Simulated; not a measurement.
A run. Input:

Input:
```yaml
crystal:
  lattice:
    - [2.6868477323, -6.3183183198, 0.0]
    - [2.6868477323, 6.3183183198, 0.0]
    - [0.0, 0.0, 4.7064914123]
  atoms:
    - { symbol: Ba, position: [0.134442408, 0.865557592, 0.75] }
    - { symbol: Ba, position: [0.865557592, 0.134442408, 0.25] }
    - { symbol: Sn, position: [0.4273439428, 0.5726560572, 0.75] }
    - { symbol: Sn, position: [0.5726560572, 0.4273439428, 0.25] }
kpoints:
  mp_grid: { grid: [8, 8, 9] }
  band_path:
    path:
      - [[0.0, 0.0, 0.0], [-0.5, 0.5, 0.0], [-0.2952088141, 0.7047911859, 0.0]]  # Γ-Y-C_0
      - [[0.2952088141, 0.2952088141, 0.0], [0.0, 0.0, 0.0], [0.0, 0.0, 0.5], [0.2952088141, 0.2952088141, 0.5]]  # Σ_0-Γ-Z-A_0
      - [[-0.2952088141, 0.7047911859, 0.5], [-0.5, 0.5, 0.5], [-0.5, 0.5, 0.0]]  # E_0-T-Y
      - [[0.0, 0.0, 0.0], [0.0, 0.5, 0.0], [0.0, 0.5, 0.5], [0.0, 0.0, 0.5], [-0.5, 0.5, 0.5]]  # Γ-S-R-Z-T
    npoints: 10
hamiltonian:
  xc: r2scan
  pseudopotentials: { kind: paw }
scf:
  n_extra_bands: 8
  convergence: { dr2_threshold: 0.0000000001 }
  occupations: { method: gaussian, width: 0.1 }
checkpoint: { write: metal.run }
output:
  forces: true
  stress: true
  eigenvalues: true
  cutoff_correction: 700 eV
  dos:
    e_range: [-15.0, 12.0]
    de: 0.05
    nscf_kmesh: { grid: [13, 13, 13] }
    projected: { site_lists: { cell: [Ba, Sn] } }
```

Output (shortened):

```
Pseudopotential: Ba, paw, valence charge 10
Pseudopotential: Sn, paw, valence charge 14
Functional definition: r2SCAN
Crystal: 4 atoms, lattice volume = 159.798 Å³
Basis set: ecut = 500 eV, 4075 PW (Γ), exchange–correlation on 216×216×144 points (64 copies of the dense FFT grid, shifted against one another)
Bands: 32, of which v1, the nominal top of the filled ones, is band 24 counted from 1 (23 counted from 0)
Symmetry: 8 space group operations
Space group: Cmcm (ITA 63), of the structure as read, at distance tolerance 5.4e-5 Å
k-points: 105 of 576
SCF iter   1: F=—  HF=-24009.487168 eV  |F-HF|=—  |Δ(HF+E_count)|=         —  Δρ=4.58e-3  dr2=5.19e-2  dr2_τ=8.66e-3  ethr=1.77e-3  ⟨swp⟩=9.1  Hψ=18992  notcnv=0
preconditioner: auto → Kerker (q_TF=auto, 2.233 Å⁻¹)
SCF iter   2: F=—  HF=-24009.595199 eV  |F-HF|=—  |Δ(HF+E_count)|=   1.08e-1  Δρ=2.66e-3  dr2=2.48e-2  dr2_τ=3.68e-4  ethr=1.08e-4  ⟨swp⟩=2.0  Hψ=6078  notcnv=0  defer=222
SCF iter   3: F=—  HF=-24009.590895 eV  |F-HF|=—  |Δ(HF+E_count)|=   4.30e-3  Δρ=7.44e-4  dr2=2.68e-3  dr2_τ=7.28e-5  ethr=5.16e-5  ⟨swp⟩=2.3  Hψ=5132  notcnv=0  defer=222
SCF iter   4: F=—  HF=-24009.590738 eV  |F-HF|=—  |Δ(HF+E_count)|=   1.57e-4  Δρ=2.62e-4  dr2=1.76e-4  dr2_τ=3.62e-6  ethr=5.58e-6  ⟨swp⟩=3.0  Hψ=5809  notcnv=0  defer=222
SCF iter   5: F=—  HF=-24009.590812 eV  |F-HF|=—  |Δ(HF+E_count)|=   7.35e-5  Δρ=9.85e-5  dr2=3.98e-5  dr2_τ=2.86e-7  ethr=3.66e-7  ⟨swp⟩=3.0  Hψ=5662  notcnv=0  defer=222
SCF iter   6: F=—  HF=-24009.590821 eV  |F-HF|=—  |Δ(HF+E_count)|=   9.42e-6  Δρ=2.59e-5  dr2=3.34e-6  dr2_τ=1.98e-8  ethr=8.29e-8  ⟨swp⟩=2.2  Hψ=4001  notcnv=0  defer=222
SCF iter   7: F=—  HF=-24009.590843 eV  |F-HF|=—  |Δ(HF+E_count)|=   2.22e-5  Δρ=8.61e-6  dr2=3.67e-7  dr2_τ=2.27e-9  ethr=6.97e-9  ⟨swp⟩=2.2  Hψ=4296  notcnv=0  defer=222
SCF iter   8: F=—  HF=-24009.590843 eV  |F-HF|=—  |Δ(HF+E_count)|=   4.89e-8  Δρ=2.03e-6  dr2=1.16e-8  dr2_τ=2.14e-10  ethr=7.64e-10  ⟨swp⟩=2.0  Hψ=4410  notcnv=0  defer=222
SCF iter  11: F=-24009.590844 eV  HF=-24009.590844 eV  |F-HF|=1.82e-11  |Δ(HF+E_count)|=  4.73e-11  Δρ=8.09e-8  dr2=2.43e-11  dr2_τ=4.13e-13  ethr=1.00e-12  ⟨swp⟩=5.0  Hψ=10555  notcnv=0
SCF 1 converged in 11 iterations: F = -24009.590844 eV  dr2 = 2.43e-11
NSCF: frozen V_eff on 114 k-points
NSCF: frozen V_eff on 343 k-points
SCF converged after 11 iterations
Free energy (F): -24009.590844 eV
Harris-Foulkes:  -24009.590844 eV  (|F-HF|=1.82e-11)
Internal energy: -24009.585630 eV  (E = F + TS)
E sigma→0 (E₀):  -24009.588237 eV
Entropy (-TS):   -0.005213 eV (-1.303 meV/atom)
Estimated correction to a cutoff of 700 eV: -0.001235 eV
Fermi energy:    8.464080 eV
--- Per-component energies (eV) ---
  E_band       = -361.978269
  E_kinetic    = 711.060779
  E_local      = -3160.968222  (includes V_loc(G=0)·N_el)
  E_nonlocal   = 46.064215
  E_hartree    = 1660.190952
  E_xc         = -1062.710658
  E_vxc        = -503.040793  (∫ρ·V_xc dr)
  E_paw        = -18824.470493  (= ΣΔE_a)
  E_vpaw       = -803.102763  (= ΣTr[D̂ρ^β])
  E_aug_tail   = -0.000002  (compensation charges beyond the density's cutoff)
  E_vtau       = 27.626539  (kinetic-family band-sum trace: ∫τ·v_τ [+ j·A + Jᵃ·Aᵃ] dr)
  E_ewald      = -3380.363673
  E_core_change = 1.611472  (= ΣΔE_core)
  E_smearing   = -0.005213  (= −TS)
  E_closure    = 0.000000  (closes the sum)
  Σ components = -24009.590844   (vs F -24009.590844, Δ=0.00e0)
  [band-id]    e_kinetic+e_local+e_nonlocal+2·e_hartree+e_vxc+e_vpaw+e_augmentation_tail+e_vtau = -361.978343   (vs E_band -361.978269, Δ=-7.36e-5)
--- Forces (eV/Å), atoms counted from 1 ---
  atom   1  Ba     0.00000000     0.00010373     0.00000000
  atom   2  Ba     0.00000000    -0.00010373     0.00000000
  atom   3  Sn     0.00000000    -0.00053610     0.00000000
  atom   4  Sn     0.00000000     0.00053610     0.00000000
  max |Σ_I F_I| component: 1.39e-17 eV/Å
--- Stress (GPa, compression-positive) ---
        0.003034       0.000000       0.000000
        0.000000       0.002970       0.000000
        0.000000       0.000000       0.002508
  P = ⅓ Tr σ = 0.0028 GPa (0.028 kbar)
--- Band table (eV; the first three rows and the last of 105) ---
  k-point 0: bands = ["-21.0917", "-21.0348", "-13.4929", "-13.3944", "-13.3175", "-13.3136", "-13.2517", "-13.2264", "-13.2143", "-13.2008", "-13.1791", "-13.1552", "-6.1763", "-5.9070", "-5.8951", "-5.8913", "-5.7315", "-5.7001", "-0.6690", "2.7322", …
  k-point 1: bands = ["-21.0890", "-21.0356", "-13.4907", "-13.3859", "-13.3251", "-13.3135", "-13.2569", "-13.2290", "-13.2109", "-13.1998", "-13.1782", "-13.1560", "-6.1628", "-5.9138", "-5.9023", "-5.8874", "-5.7414", "-5.7295", "-0.5704", "2.7035", …
  k-point 2: bands = ["-21.0817", "-21.0381", "-13.4823", "-13.3634", "-13.3461", "-13.3125", "-13.2685", "-13.2369", "-13.2045", "-13.1975", "-13.1762", "-13.1584", "-6.1252", "-5.9588", "-5.8901", "-5.8775", "-5.8025", "-5.7712", "-0.2830", "2.5335", …
  k-point 104: bands = ["-21.0568", "-21.0537", "-13.4404", "-13.4092", "-13.3029", "-13.3020", "-13.2934", "-13.2729", "-13.1956", "-13.1942", "-13.1703", "-13.1661", "-6.1967", "-6.1788", "-5.8827", "-5.8491", "-5.7489", "-5.7345", "0.9155", "1.5783", …
```

Cost: about 4 core-minutes (a rough figure) on shared cores.

The workflow started from a Materials Project entry (that database holds measured and hypothetical structures alike); the Crystallography Open Database files this formula in space group No. 63, but the cells were not matched. Whether it is the stable phase at ambient conditions was not checked. The r²SCAN relaxation kept the symmetry of its start; its stability against distortions is not shown here. Scalar-relativistic: spin–orbit coupling is off unless named, which matters more the heavier the elements.

Potentials: the later of the program's two PAW sets.

The program is a plane-wave DFT code.
